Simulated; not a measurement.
Notes on Co3Ge2

```
CELL_PARAMETERS angstrom
1.96571 3.40471 0.00000
-1.96571 3.40471 0.00000
0.00000 0.00000 6.21479
ATOMIC_POSITIONS crystal
Co 0.00000 0.00000 0.00000
Ge 0.33330 0.33340 0.23500
Ge 0.66670 0.66660 0.76500
Co 0.33330 0.33340 0.63000
Co 0.66670 0.66660 0.37000
```

Method: PBE, spin-orbit coupling; PAW, plane waves to 420 eV, 5×5×3 Γ-centred mesh, fermi-dirac occupations (width 0.1 eV), atoms fixed.

Magnetic state (reached from a saved solution, and it need not be the lowest): Co1 along (-0.02, 0.01, -1.00), Co4 along (-0.02, 0.01, -1.00), Co5 along (-0.02, 0.01, -1.00).

- Forces: The largest is on Co4 (and as large on other atoms): 0.28 eV/Å, components (0.00, 0.00, 0.28). It makes 70° with the line to a nearest neighbour, Ge3 at 2.42 Å.
- Charges: Bader charges in e: Co +0.04 to +0.18, Ge -0.13. In the mean Co gives up most and Ge takes most.
- Formation energy: 0.34 eV an atom against the elements' usual phases (free molecules for gases, crystals otherwise, with no correction for O₂ or N₂), so at this geometry it isn't bound against them. Relaxing would lower it.
- At the Fermi level: It is a metal, with about 7.7 states/eV a cell as the mean within 0.25 eV of the Fermi level, mostly Co d (87 %).
- Moments: Co1 1.32, Co4 0.77, Co5 0.77 μB of spin moment in Bader basins; net size 2.60 μB a cell.

Origin: a known structure type with other elements, at an estimated volume, so it need not be a known compound. Caveats: the k mesh is coarse if the cell is a metal; atoms or cell far from equilibrium; the SCF threshold is loose for a stress.

The run behind this (5 atoms in its input) took 2 min of wall time on 2 threads (processor not recorded). The program was a development build.
